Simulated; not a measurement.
**Question.** Free-standing sheets of SnC2, buckled pentagonal (penta-graphene)-type layer and Ge2H, diamond (111) sheet of 2 bilayers layer are relaxed with r²SCAN+D4 (plane waves, PAW), and their levels computed with HSE06. Aligned at the vacuum level, what band offsets and what type of junction result?

**Answer.** SnC2: VBM -4.37, CBM -2.96 eV; Ge2H: VBM -4.88, CBM -3.44 eV. Valence offset 0.51 eV (SnC2 higher), conduction offset 0.47 eV (Ge2H lower): type II (staggered).

Natural alignment of Kohn–Sham levels: no interface dipole, strain or quasiparticle shift.

All cells were relaxed under the symmetry of their starts (and spin orders); stability against distortions was not tested throughout. Spin–orbit coupling is left out wherever it is not named. Constructed layers (a layer type filled with these elements): SnC2, buckled pentagonal (penta-graphene)-type layer; Ge2H, diamond (111) sheet of 2 bilayers layer.

Potentials: the later of the program's two PAW sets.

Edges and masses are those of Kohn–Sham bands, whose gap is no quasiparticle gap.
